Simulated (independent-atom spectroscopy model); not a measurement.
## Electron-excited X-ray lines of LiNbO₃

Material: LiNbO₃, density 4.65 g/cm³ (nominal value). Simulated for a thin foil from relativistic binary-encounter-Bethe cross sections with tabulated yields, Coster-Kronig feeding and branching; no absorption or detector response. Only a fixed set of main lines is modelled (Kα, Kβ; from Sc Lℓ, Lη, Lα, Lβ1-4,6,15, Lγ1-3; from Gd Mα and Mβ, which are rough), and Siegbahn partners within 80 eV are merged at their weighted mean. Lines under 0.5 % are left out.

Conditions: 60 keV beam, spectrum up to 20 keV.

```
energy (keV)  assignment  relative intensity
       0.525     O Kα1,2               100.0
       1.902       Nb Lℓ                 2.4
       1.996       Nb Lη                0.71
       2.166    Nb Lα1,2                63.6
       2.257      Nb Lβ1                22.8
       2.329    Nb Lβ3,4                 5.1
       2.367   Nb Lβ2,15                 1.5
       2.462      Nb Lγ1                0.56
       2.664    Nb Lγ2,3                0.77
      16.521      Nb Kα2                 6.0
      16.615      Nb Kα1                11.4
      18.617    Nb Kβ1,3                 2.9
```

Q: How do the shares of the listed intensity compare with the atomic fractions?

A: Nb: 54.1 % of the intensity, 20.0 % of the atoms; O: 45.9 % of the intensity, 60.0 % of the atoms. Ionisation cross sections and fluorescence yields differ from line to line. No peak is listed for Li (not excited, outside the range or under the cut).
